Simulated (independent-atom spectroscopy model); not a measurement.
# Microprobe k-ratios of LiH₄BrO₂

Material: LiH₄BrO₂, density 2.306 g/cm³ (from a cell in the Crystallography Open Database). Simulated microprobe data: single-scattering Monte Carlo (8000 tracks, Dirac elastic cross sections, Joy-Luo stopping), k-ratios against notional pure-element standards, absorption on the way out, no fluorescence or Coster-Kronig feeding. H to Be give no line. Absorption of lines under 1 keV comes from tables that are poor there, so their k-ratios are uncertain by tens of per cent; lines near an edge of the matrix are ill-defined too.

Beam 10 keV at normal incidence, take-off angle 40°.

| line | mass share (%) | k-ratio | k / mass fraction | escaping fraction | mean depth (nm) |
| --- | --- | --- | --- | --- | --- |
| Br Lα | 65.0 | 0.540 | 0.83 | 0.87 | 350 |
| O Kα | 26.0 | 0.155 | 0.60 | 0.43 | 380 |

Run: 0.26 s of CPU time on 1 thread of Intel(R) Xeon(R) Processor @ 2.60GHz (shared host), peak memory 0.87 GiB. The time includes the standards where they had not yet been cached.
